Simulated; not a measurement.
Input:

Input:
```yaml
crystal:
  lattice:
    - [-1.9973593924, 1.9973593924, 6.3801663322]
    - [1.9973593924, -1.9973593924, 6.3801663322]
    - [1.9973593924, 1.9973593924, -6.3801663322]
  atoms:
    - { symbol: W, position: [0.0, 0.0, 0.0] }
    - { symbol: La, position: [0.3546450824, 0.3546450824, 0.0] }
    - { symbol: La, position: [0.6453549176, 0.6453549176, 0.0] }
    - { symbol: N, position: [0.5, 0.0, 0.5] }
    - { symbol: N, position: [0.0, 0.5, 0.5] }
    - { symbol: N, position: [0.1630099667, 0.1630099667, 0.0] }
    - { symbol: N, position: [0.8369900333, 0.8369900333, 0.0] }
kpoints:
  mp_grid: { grid: [14, 14, 14] }
basis: { xc_grid: 2 }
hamiltonian:
  xc: pbe
  pseudopotentials: { paw: { folder: ./paw }, kind: paw }
scf:
  occupations: { method: gaussian, width: 0.05 }
relax:
  f_tol: 0.01
  max_steps: 60
  cell: { stress_tol: 0.015 }
output: { eigenvalues: true }
```

Output (shortened):

```
basis.fft_grid_basis auto: the FFT boxes are laid along the combinations [[1, 0, 1], [0, 1, 1], [0, 0, 1]] of the cell's own vectors, 3.995, 3.995 and 6.977 Å …
Pseudopotential: W, paw, valence charge 14
Pseudopotential: La, paw, valence charge 11
Pseudopotential: N, paw, valence charge 5
Functional definition: PBE
Crystal: 7 atoms, lattice volume = 101.813 Å³
Basis set: ecut = 420 eV, 1977 PW (Γ), FFT grids on a1+a3, a2+a3, a3, exchange–correlation on 54×54×96 points (8 copies of the dense FFT grid, shifted against one another)
Bands: 35, of which v1, the nominal top of the filled ones, is band 28 counted from 1 (27 counted from 0)
Symmetry: 16 space group operations
Space group: I4/mmm (ITA 139), of the structure as read, at distance tolerance 4.7e-5 Å
k-points: 244 of 2744
SCF 1 converged in 12 iterations: F = -24430.351247 eV  dr2 = 8.22e-9
relax step   1: F+E_penalty+E_count = -24430.35124666 eV  Δ(F+E_penalty+E_count) = +0.000e0 eV  max|allowed force component| = 2.927e-2 eV/Å  Δτ_max = 0.0000 Å  P = -0.005 GPa  Ω = 101.813 Å³  (12 SCF iters, dr2 threshold 1.00e-7 eV, accepted)
Crystal: 7 atoms, lattice volume = 101.672 Å³
SCF 2 converged in 8 iterations: F = -24430.349890 eV  dr2 = 8.58e-9
relax step   2: F+E_penalty+E_count = -24430.34989049 eV  Δ(F+E_penalty+E_count) = +1.356e-3 eV  max|allowed force component| = 1.455e-1 eV/Å  Δτ_max = 0.0113 Å  P = +0.213 GPa  Ω = 101.672 Å³  energy of the carried Pulay correction = +1.892e-4 eV  (8 SCF …
Crystal: 7 atoms, lattice volume = 101.802 Å³
the search or the solves at the SCF's close seem to have found levels that the self-consistency loop had missed (the run counts 2) …
SCF 3 converged in 11 iterations: F = -24430.351352 eV  dr2 = 4.88e-12
relax step   3: F+E_penalty+E_count = -24430.35135221 eV  Δ(F+E_penalty+E_count) = -1.056e-4 eV  max|allowed force component| = 8.098e-3 eV/Å  Δτ_max = 0.0021 Å  P = +0.010 GPa  Ω = 101.802 Å³  energy of the carried Pulay correction = +1.552e-5 eV  (11 SCF iters, accepted)
Crystal: 7 atoms, lattice volume = 101.798 Å³
SCF 4 converged in 7 iterations: F = -24430.351364 eV  dr2 = 1.18e-9
relax step   4: F+E_penalty+E_count = -24430.35136374 eV  Δ(F+E_penalty+E_count) = -1.153e-5 eV  max|allowed force component| = 8.305e-3 eV/Å  Δτ_max = 0.0006 Å  P = +0.031 GPa  Ω = 101.798 Å³  energy of the carried Pulay correction = +1.997e-5 eV  (7 SCF …
Crystal: 7 atoms, lattice volume = 101.814 Å³
SCF 5 converged in 5 iterations: F = -24430.351347 eV  dr2 = 5.09e-9
relax step   5: F+E_penalty+E_count = -24430.35134744 eV  Δ(F+E_penalty+E_count) = +1.630e-5 eV  max|allowed force component| = 9.211e-4 eV/Å  Δτ_max = 0.0003 Å  P = -0.006 GPa  Ω = 101.814 Å³  energy of the carried Pulay correction = -7.355e-7 eV  (5 SCF …
Crystal: 7 atoms, lattice volume = 101.814 Å³
SCF 6 converged in 6 iterations: F = -24430.351345 eV  dr2 = 1.89e-12
relax step   6: F+E_penalty+E_count = -24430.35134483 eV  Δ(F+E_penalty+E_count) = +2.615e-6 eV  max|allowed force component| = 8.499e-4 eV/Å  Δτ_max = 0.0000 Å  P = -0.006 GPa  Ω = 101.814 Å³  stress off target by 8.36e-3 GPa  SCF on the basis re-selected at …
SCF converged after 6 iterations
Free energy (F): -24430.351345 eV
Harris-Foulkes:  -24430.351345 eV  (|F-HF|=0.00e0)
Internal energy: -24430.349350 eV  (E = F + TS)
E sigma→0 (E₀):  -24430.350348 eV
Entropy (-TS):   -0.001994 eV (-0.285 meV/atom)
Fermi energy:    13.251177 eV
--- Per-component energies (eV) ---
  E_band       = -114.551565
  E_kinetic    = 1300.060036
  E_local      = -2367.312365  (includes V_loc(G=0)·N_el)
  E_nonlocal   = 290.362757
  E_hartree    = 936.950158
  E_xc         = -791.398212
  E_vxc        = -822.830573  (∫ρ·V_xc dr)
  E_paw        = -19922.379718  (= ΣΔE_a)
  E_vpaw       = -388.735298  (= ΣTr[D̂ρ^β])
  E_aug_tail   = 0.003552  (compensation charges beyond the density's cutoff)
  E_ewald      = -3876.635559
  E_smearing   = -0.001994  (= −TS)
  E_closure    =  0.000000  (closes the sum)
  Σ components = -24430.351345   (vs F -24430.351345, Δ=0.00e0)
--- Forces (eV/Å), atoms counted from 1 ---
  atom   1  W      0.00000000     0.00000000     0.00000000
  atom   2  La     0.00000000     0.00000000    -0.00084993
  atom   3  La     0.00000000     0.00000000     0.00084993
  atom   4  N      0.00000000     0.00000000     0.00000000
  atom   5  N      0.00000000     0.00000000     0.00000000
  atom   6  N      0.00000000     0.00000000     0.00074070
  atom   7  N      0.00000000     0.00000000    -0.00074070
  max |Σ_I F_I| component: 4.34e-19 eV/Å
--- Stress (GPa, compression-positive) ---
       -0.004587       0.000000       0.000000
        0.000000      -0.004587       0.000000
        0.000000       0.000000      -0.008365
  P = ⅓ Tr σ = -0.0058 GPa (-0.058 kbar)
--- Band table (eV; the first three rows and the last of 244) ---
  k-point 0: bands = ["-61.3684", "-25.6370", "-25.6370", "-25.5141", "-18.0846", "-17.9277", "-3.5567", "-1.7362", "-1.7268", "-1.7268", "-1.5792", "-1.5792", "-0.9629", "-0.7299", "1.3890", "1.4070", "9.8566", "9.9499", "9.9499", "10.2239", "10.5251", …
  k-point 1: bands = ["-61.3684", "-25.6385", "-25.6383", "-25.5137", "-18.0775", "-17.9268", "-3.4977", "-1.9341", "-1.8572", "-1.7564", "-1.6745", "-1.5667", "-0.6647", "-0.6007", "1.4059", "1.4632", "9.5016", "9.8874", "9.9231", "10.0591", "10.2258", …
  k-point 2: bands = ["-61.3684", "-25.6426", "-25.6421", "-25.5128", "-18.0580", "-17.9243", "-3.3303", "-2.2405", "-2.1241", "-1.8625", "-1.8380", "-1.4682", "-0.3140", "-0.2318", "1.3909", "1.6329", "8.9384", "9.3125", "9.7335", "9.8622", "10.0199", …
  k-point 243: bands = ["-61.3684", "-25.6370", "-25.6370", "-25.5141", "-18.0291", "-17.9844", "-3.4058", "-2.2924", "-1.8047", "-1.8047", "-1.4928", "-1.4928", "-0.7307", "-0.0138", "0.6821", "1.4608", "9.9209", "9.9209", "9.9402", "10.6435", "10.8606", …
--- Relaxed structure (5 steps of the walk, 4 accepted, 1 SCFs on fresh bases) ---
  F+E_penalty+E_count = -24430.35134483 eV   max|allowed force component| = 8.499e-4 eV/Å   (the final SCF, on the basis selected at the relaxed cell)
  cell:  # Å, volume = 101.8138 Å³
    - [-1.9980408302135486, 1.9980408302135486, 6.375849550388459]
    - [1.9980408302135486, -1.9980408302135486, 6.375849550388459]
    - [1.9980408302135486, 1.9980408302135486, -6.375849550388459]
  atoms:
    - { symbol: W, position: [0.0, 0.0, 0.0] }
    - { symbol: La, position: [0.3548295332081268, 0.3548295332081268, 0.0] }
    - { symbol: La, position: [0.6451704667918731, 0.6451704667918731, 0.0] }
    - { symbol: N, position: [0.5, 0.0, 0.5] }
    - { symbol: N, position: [0.0, 0.5, 0.5] }
    - { symbol: N, position: [0.16302985396870842, 0.16302985396870842, 0.0] }
    - { symbol: N, position: [0.8369701460312917, 0.8369701460312917, 0.0] }
```

Cost: very roughly 6 core-minutes on shared cores.

The start of the workflow was typed in or built on a structure type; neither database checked (COD, Materials Project) lists it. Its standing as an ambient phase is unchecked. The PBE relaxation kept the symmetry of its start; whether a distortion lowers the energy is not shown. No spin polarisation was allowed. Spin–orbit coupling is left out wherever it is not named.

Potentials: the earlier of the program's two PAW sets.

The program is a plane-wave DFT code.
